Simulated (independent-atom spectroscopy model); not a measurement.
Calculated: angle-resolved photoelectron peak ratio of a uniform film on a substrate, with effective attenuation lengths from TPP-2M inelastic mean free paths (nominal band gaps) corrected for elastic scattering by the single-scattering albedo, Dirac-Hartree-Slater cross sections, magic-angle geometry in the dipole approximation. Angles are from the surface normal. Film HfN (12.2 g/cm³) on Si (2.33 g/cm³), photon energy 1486.7 eV, peaks Hf 4d5/2 (film) and Si 2s (substrate).

Attenuation lengths: 1.55 nm for the film peak in the film, 1.61 nm for the substrate peak in the film and 2.75 nm in the substrate.

Question: The model is R = R∞·[1 − exp(−d/(L_f cos θ))]/exp(−d/(L_s cos θ)), with L_f and L_s the lengths of the film and substrate peaks in the film, and R∞ = 3.993 the ratio of the two bulk signals. How thick is the film?

```tsv
emission angle (°)	film/substrate ratio
0	13.9
10	14.3
20	15.7
30	18.5
40	24.2
45	29.1
50	36.8
55	49.9
```

Answer: d = 2.4 nm. At normal emission 1 − exp(−d/L_f) = 0.787 and exp(−d/L_s) = 0.226, which gives R ≈ 13.9.
